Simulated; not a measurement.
# ThCrGe (BaPtSb-type structure)

Computed with an electronic-structure code (plane waves, PAW, 420 eV cutoff): PBEsol, scalar-relativistic, collinear spin, 8×8×8 k-mesh, Gaussian smearing of 0.05 eV. The datasets are the program's generated set soft_2.

Space group P-6m2 (No. 187). a = 4.370 Å, b = 4.370 Å, c = 3.882 Å, α = 90.00°, β = 90.00°, γ = 120.00°
| atom | site | symmetry | x | y | z |
| --- | --- | --- | --- | --- | --- |
| Th | 1a | -6m2 | 0.0000 | 0.0000 | 0.0000 |
| Cr | 1f | -6m2 | 0.6667 | 0.3333 | 0.5000 |
| Ge | 1d | -6m2 | 0.3333 | 0.6667 | 0.5000 |

The start was a prototype's sites filled with these elements, not a measured cell.

Magnetic state: ferromagnetic, site spin moments Th 0.15; Cr 3.00 μB.

The cell above was scaled in volume, and shape and atoms were relaxed at each volume within its symmetry. Energies are counted from the cell above.

Cell and atoms are those of this level's equilibrium.

```tsv
V (Å³/atom)	ΔE (meV/atom)	P (GPa)	largest moment (μB)
20.55	9.9	3.9	2.92
20.98	2.2	1.7	2.96
21.40	0.0	0.0	3.00
21.83	2.4	-1.6	3.05
22.26	8.7	-3.1	3.10
```

**Question.** What do the points give for the equilibrium volume, the bulk modulus and its pressure derivative (third-order Birch–Murnaghan)?

**Answer.** V0 = 21.39 Å³/atom, B0 = 87 GPa, B0′ isn't fixed: the energies give 7.2, and a fit of the pressures differs by over 0.35.

B0·V0 = 86.7 GPa × 21.39 Å³ = 11.58 eV/atom sets the scale: near the minimum ΔE ≈ ½ B0 V0 x², with x = V/V0 − 1, and a pressure of 0.9 GPa squeezes the volume by about 1 %. At the ends of the curve: x = −3.9 % predicts 8.9 meV/atom and the run gives 9.9; x = +4.1 % predicts 9.7 meV/atom and the run gives 8.7. The lopsidedness is anharmonic: atoms resist being pushed together more than being pulled apart.

The moment grows with the volume: wider spacing narrows the bands, and exchange then polarises them more fully.

For elements this heavy, spin–orbit coupling would shift levels and gaps; it isn't included here. The run wasn't fully tested for a lower electronic state. Site moments are of spin, integrated over atomic spheres. Only parallel moments were tried, so the real magnetic order may be another. The run is a metal.

Time and hardware: 4 of the runs behind this (inputs of 3 atoms) took 30 to 57 s of wall time each, on 4 threads (processor not recorded). The program was a development build.
